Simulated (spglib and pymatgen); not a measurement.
La2CuO4: orthorhombic, a = 5.3876 Å, b = 13.1634 Å, c = 5.4002 Å, α = 90.00°, β = 90.00°, γ = 90.00°.

Q: Compute d for (321) and (1 1 -2) and their interplanar angle.

A: d(321) = 1.650 Å, d(1 1 -2) = 2.374 Å, angle between normals 79.5°; both lie in the zone [-5 7 1].

Q: Give the spacings of the planes (2 -1 3) and (-1 1 0) and the angle between them.

A: d(2 -1 3) = 1.487 Å, d(-1 1 0) = 4.986 Å, angle between normals 123.6°; both lie in the zone [-3 -3 1].

Q: Give the spacings of the planes (1 -2 2) and (3 -1 -2) and the angle between them.

A: d(1 -2 2) = 2.266 Å, d(3 -1 -2) = 1.486 Å, angle between normals 94.3°; both lie in the zone [685].

Structure: Materials Project mp-1180676, relaxed with DFT. (spglib and pymatgen; tolerance 0.01 Å.)
